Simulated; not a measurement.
The cell whose phonons are given is a generated cell of Ru: the first start was made by placing the elements on the sites of a structure type, and the end was not matched to a known phase here, so it may be hypothetical. Known forms of Ru include space group No. 194.

Phonons of a relaxed structure of Ru by density-functional perturbation theory (low response-accuracy setting, no LO–TO term) at Γ and zone-boundary points with q components 0 or ½ of the primitive reciprocal vectors. Method: r2SCAN (plane waves to 500 eV, PAW, scalar-relativistic). Γ-centred k-mesh 16×16×16, Fermi–Dirac smearing 0.05 eV. The values are rounded to 5 cm⁻¹; in metals and narrow-gap cells they move by 10 % and more with mesh and smearing.

```yaml
crystal:
  lattice:
    - [-2.33797, 2.33797, 1.39318]
    - [2.33797, -2.33797, 1.39318]
    - [2.33797, 2.33797, -1.39318]
  atoms:
    - { symbol: Ru, position: [0.75000, 0.25000, 0.50000] }
    - { symbol: Ru, position: [0.00000, 0.00000, 0.00000] }
```

Space group I4₁/amd (No. 141), AFLOW prototype A_tI4_141_a (A5, as in Sn).

Question: Is this structure dynamically stable at those wavevectors?

Answer: It is dynamically unstable: imaginary modes at N (½, 0, 0) (135i cm⁻¹), X (½, ½, 0) (120i cm⁻¹), M (½, ½, ½) (120i cm⁻¹).

Question: Give the phonon wavenumbers.

Answer: 
```csv
q,wavenumbers (cm⁻¹; i marks imaginary)
Γ,"0 (×3), 145 (×2), 190"
"N (½, 0, 0)","135i, 115i, 90i, 75, 155, 195"
"X (½, ½, 0)","120i (×2), 130 (×2), 200 (×2)"
"M (½, ½, ½)","120i (×2), 140 (×2), 230 (×2)"
```

Question: The atoms are displaced along the most unstable mode at X (½, ½, 0) (one member of a degenerate set) (largest move 0.15 Å) and cell and atoms are relaxed. What results?

Answer: The pattern moves Ru by 1.00 (largest amplitude of each element, relative to the largest of all) and lowers the symmetry to C222₁ (No. 20) in a cell of 4 atoms. On relaxation it does not go back: it reaches Fddd (No. 70), AFLOW prototype A_oF8_70_a, 0.61 eV/atom below the parent; volume -9.0 %.

```cif
data_Ru8
_chemical_formula_sum 'Ru8'
_space_group_name_H-M_alt 'Fddd :1'
_space_group_IT_number 70
_space_group_name_Hall 'F 2 2 -1d'
_cell_length_a 2.69094
_cell_length_b 4.64698
_cell_length_c 8.86992
_cell_angle_alpha 90.000
_cell_angle_beta 90.000
_cell_angle_gamma 90.000
loop_
_atom_site_label
_atom_site_type_symbol
_atom_site_symmetry_multiplicity
_atom_site_Wyckoff_symbol
_atom_site_fract_x
_atom_site_fract_y
_atom_site_fract_z
_atom_site_occupancy
Ru1 Ru 8 a 0.00000 0.00000 0.00000 1
```
(The calculation used a cell of 2 atoms; values per cell refer to that cell.)

No spin polarisation in the result.
